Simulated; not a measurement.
CaO (zinc blende, space group No. 216) under volume change, DFT-PBE with PAW potentials, scaled uniformly.

```
V (Å³/atom)  E − E(relaxed) (meV/atom)  P (GPa)  gap on the k-mesh (eV)
-----------  -------------------------  -------  ----------------------
16.399                            40.6     8.68                    3.63
16.939                            17.1     5.33                    3.52
17.480                             4.1     2.47                    3.40
18.021                             0.0     0.01                    3.30
18.561                             3.6    -2.10                    3.19
19.102                            13.8    -3.91                    3.09
19.643                            29.7    -5.47                    3.00
```

**Question.** What does a third-order Birch–Murnaghan fit give for V₀, B₀ and B′?

**Answer.** V₀ = 18.02 Å³/atom, B₀ = 75.8 GPa, B′ = 4.1.

**Question.** How does the gap respond to pressure near equilibrium?

**Answer.** dE_g/d ln V ≈ -3.5 eV, so dE_g/dP = −(dE_g/d ln V)/B₀ ≈ 47 meV/GPa (for the gap sampled on this mesh).

Space group F-43m (zinc blende). The start of the workflow was typed in or built on a structure type; neither database checked (COD, Materials Project) lists it. It is not the phase usual at ambient conditions (space group No. 225). The cell was relaxed with PBE under the symmetry of its start; whether a distortion lowers the energy is not shown.

Potentials: the later of the program's two PAW sets.
